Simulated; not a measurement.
**Sn2Ir and its competing phases**

The calculation used DFT PBE, scalar-relativistic, plane waves, PAW. Settings: cutoff 420 eV, Γ-centred meshes spaced at most about 0.3 Å⁻¹, and about 0.25 Å⁻¹ or finer for metals (2π included), Gaussian smearing. No spin polarisation.

The zero of energy is the elements' standard structures at the same level; no fitted shifts are applied. The references include grey tin.

All energies are static (0 K, no zero-point motion). These runs have no spin–orbit coupling, which can matter for Ir.

The competitors are the elements and 6 reference phases of this chemical system (from databases or known types: Sn2Ir, Sn4Ir, Sn7Ir3, Sn7Ir5, SnIr, SnIr3), relaxed at the same level; other known phases may be missing.

The candidate was reached from: random cell.

```
CELL_PARAMETERS angstrom
0.00000 5.74449 5.74449
5.74449 0.00000 5.74449
5.74449 5.74449 0.00000
ATOMIC_POSITIONS crystal
Sn 0.62500 0.62500 0.62500
Sn 0.62500 0.62500 0.12500
Sn 0.62500 0.12500 0.62500
Sn 0.12500 0.62500 0.62500
Ir 0.75000 0.75000 0.75000
Ir 0.50000 0.50000 0.50000
```

Question: Where does it stand against these competitors?

Answer: Not the lowest form: another structure of the same formula lies lower. Its formation energy is 0.425 eV/atom. The lowest competing phase at this composition is this:

| phase | space group | source | share of atoms | ΔE_f (eV/atom) |
| --- | --- | --- | --- | --- |
| Sn2Ir | Fm-3m (No. 225) | COD | 1.0000 | -0.266 |

The candidate lies 0.69 eV/atom above this phase. The candidate matches no cell in the subsets of the Crystallography Open Database and the Materials Project at hand. The margin is far too high for a likely synthesis. It has the beta-cristobalite type.
